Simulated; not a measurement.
**Question.** Name crystals whose computed values (the unnamed program at the PBEsol level (PAW)) fall in these windows: B₀ by P(V) fit (GPa) 210 to 280; highest Γ mode, no LO–TO term (cm⁻¹) 360 to 480.

**Answer.** 

| crystal | B₀ by P(V) fit (GPa) | highest Γ mode, no LO–TO term (cm⁻¹) |
|---|---|---|
| TiO, rock salt | 248 | 411 |
Others may fit too.

Standing as an ambient phase not checked: TiO, rock salt. The cell was relaxed under the symmetry of its start. Rows with no word on spin ran without spin polarisation.

Potentials: the later of the program's two PAW sets.
